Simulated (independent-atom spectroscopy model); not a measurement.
Calculated: specular X-ray reflectivity by Parratt recursion with Névot-Croce roughness and Henke factors; no beam divergence or background; θ is the grazing angle of incidence, not 2θ. Photon energy 17479.3 eV (λ = 0.7093 Å).

**Question.** A film of VO₂ lies on Si (density 2.33 g/cm³, roughness 0.81 nm). What thickness, density and surface roughness give this curve?

| θ (°) | log₁₀ R |
| --- | --- |
| 0.07 | -0.01 |
| 0.09 | -0.01 |
| 0.11 | -0.02 |
| 0.13 | -0.08 |
| 0.15 | -0.65 |
| 0.17 | -1.35 |
| 0.19 | -1.22 |
| 0.21 | -1.94 |
| 0.23 | -2.28 |
| 0.25 | -1.94 |
| 0.27 | -2.20 |
| 0.29 | -2.98 |
| 0.31 | -2.78 |
| 0.33 | -2.58 |
| 0.35 | -2.86 |
| 0.37 | -3.55 |
| 0.39 | -3.34 |
| 0.41 | -3.13 |
| 0.43 | -3.35 |
| 0.45 | -3.97 |
| 0.47 | -3.90 |
| 0.49 | -3.64 |
| 0.51 | -3.78 |
| 0.53 | -4.31 |
| 0.55 | -4.46 |
| 0.57 | -4.15 |
| 0.59 | -4.20 |
| 0.61 | -4.63 |
| 0.63 | -4.98 |
| 0.65 | -4.67 |
| 0.67 | -4.64 |
| 0.69 | -4.95 |
| 0.71 | -5.41 |
| 0.73 | -5.21 |
| 0.75 | -5.10 |
| 0.77 | -5.31 |
| 0.79 | -5.77 |
| 0.81 | -5.76 |
| 0.83 | -5.59 |
| 0.85 | -5.71 |
| 0.87 | -6.10 |
| 0.89 | -6.30 |
| 0.91 | -6.11 |
| 0.93 | -6.15 |
| 0.95 | -6.46 |
| 0.97 | -6.78 |
| 0.99 | -6.67 |
| 1.01 | -6.63 |
| 1.03 | -6.85 |
| 1.05 | -7.21 |

**Answer.** The curve was made with thickness 23.3 nm, density 4.36 g/cm³ and roughness 0.71 nm. In a fit the fringe spacing fixes the thickness, the fringe contrast, and the critical angle where the film's is the higher one, the density, and the decay at high angle the roughness. Three successive clear minima on this grid, from 0.79° to 0.97°, give λ/(2Δsin θ) ≈ 23 nm without a refraction correction.
